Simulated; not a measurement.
# Structure map: energy, volume and gap of polymorphs

A short materials screen. Relaxing one composition in several structure types shows which are competitive, which pressure would favour, and how volume and gap change with structure.

HfGe2, MoSi2 or CaC2 type serves as the reference. The reference is the lowest phase computed, which need not be the stable form in nature.

**Data**

Levels of theory: energy: PBE, total energy at 0 K with the change to a 700 eV cutoff added (comparable within one formula alone); volume per atom: PBE, relaxed cell; gap: PBE; bulk modulus: PBE, equation-of-state fit.

Definitions used: ΔE = E − E_ref; ΔV = V − V_ref; temperature scale ΔE/k_B = 11.605 K/meV × ΔE.

```csv
crystal,E (eV/atom),V (Å³/atom),gap (eV),B₀ (GPa),ΔE (meV/atom),ΔV (Å³/atom),ΔE/k_B (K)
"HfGe2, AlB2 type, P6/mmm",−8103.728,19.09,0.00,–,304.0,0.90,3500
"HfGe2, fluorite",−8103.660,22.38,0.00,76.8,372.0,4.19,4300
"HfGe2, MoSi2 or CaC2 type, reference",−8104.032,18.19,0.00,99.2,0.0,0.00,0
"HfGe2, Al2Cu type, P4/mmm",−8103.894,22.37,0.00,76.9,138.0,4.18,1600
```

Model phases, started by placing the elements on a structure type or from a typed cell, with no claim that they are known: HfGe2, AlB2 type, P6/mmm; HfGe2, fluorite; HfGe2, MoSi2 or CaC2 type; HfGe2, Al2Cu type, P4/mmm. The last is Al2Cu type in name only: it is a simpler cell of three atoms, with Hf at (0, 0, ½) and Ge at (½, 0, 0) and (0, ½, 0), while the true Al2Cu structure has the space group I4/mcm and was not computed here. No gap (0.00) means none at this level, which can close a small real gap. Spin–orbit coupling is left out unless named.

**Worked example**

Arithmetic for HfGe2, Al2Cu type, P4/mmm:

1. ΔE = 1000 × (−8103.894 − (−8104.032)) = 138.0 meV/atom
2. ΔV = 22.37 − 18.19 = 4.18 Å³/atom
3. ΔE/k_B: 11.605 × 138.0 = 1600 K

**Result**

In order of ΔE, lowest first: HfGe2, MoSi2 or CaC2 type (0.0 ± 5.0), HfGe2, Al2Cu type, P4/mmm (138.0 ± 5.0), HfGe2, AlB2 type, P6/mmm (304.0 ± 5.0), HfGe2, fluorite (372.0 ± 5.0). The ± follows from allowances picked for this note (energy 0.004 eV/atom, 3 meV/atom on the figure itself), carried to first order and added in quadrature, each row's own inputs moving alone; ≈ joins neighbours closer than their two ± added in quadrature.

Wanted are low ΔE and low volume per atom; no other row betters these on both counts: HfGe2, MoSi2 or CaC2 type (0.0, 18.19). The reference is on the front.

No row is clearly denser than the reference, so pressure favours none of them.

**Caveats**

Vibrational free energy is left out, and phases that were not computed could lie lower. Rows are a sample of the computed phases of this formula. Limits of the draw: a spread of over 30 meV/atom, none over 0.9 eV/atom above the reference, within 8 meV/atom of the lowest or within 3 meV/atom of a neighbour. As a rule kept out of such tables: 4f compounds, open-shell compounds run without a Hubbard term, cells found unstable in the tests at hand, cells close to a higher symmetry, and runs set to a pressure or over 12 % in volume from the crystal's fullest run. A dash marks a value that is not given here.
